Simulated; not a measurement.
**KMgH3: stable or not**

It comes from a database structure that was distorted and then relaxed.

Computed with DFT PBE, scalar-relativistic, plane waves, PAW. The final run on the 5-atom cell used 420 eV, a Γ-centred 8×8×8 mesh, 0.02 eV smearing and no spin polarisation.

```yaml
crystal:
  lattice:
    - [4.02394, 0.00000, 0.00000]
    - [0.00000, 4.02394, 0.00000]
    - [0.00000, 0.00000, 4.02394]
  atoms:
    - { symbol: K, position: [0.00000, 0.00000, 0.00000] }
    - { symbol: Mg, position: [0.50000, 0.50000, 0.50000] }
    - { symbol: H, position: [0.00000, 0.50000, 0.50000] }
    - { symbol: H, position: [0.50000, 0.00000, 0.50000] }
    - { symbol: H, position: [0.50000, 0.50000, 0.00000] }
```

Formation energies are uncorrected and refer to the elements' standard structures at the same level (H₂ as a molecule).

Task: These tests were run: energy against the elements; phonons on a 2×2×2 q mesh. What do they show?

Result:

```csv
test,result
energy against the elements,−0.260 eV/atom
phonons on a 2×2×2 q mesh,no imaginary mode on the mesh
```

It fails none of these tests. Competing phases weren't compared here.

With hydrogen, zero-point motion can shift formation energies by some tens of meV/atom. The run for the phonons used an 8×8×8 k mesh.

Wall time of the runs, where recorded: PBE single point (5 atoms), 0.88 s; PBE cell relaxation (2 runs, 5 atoms), 3.8 to 6.2 s each; PBE phonon run, 2.3 min. They ran on one thread of Intel Xeon 6975P-C (Granite Rapids). The times give a sense of scale, and aren't a controlled comparison. The hosts were shared, and the program was a development build.
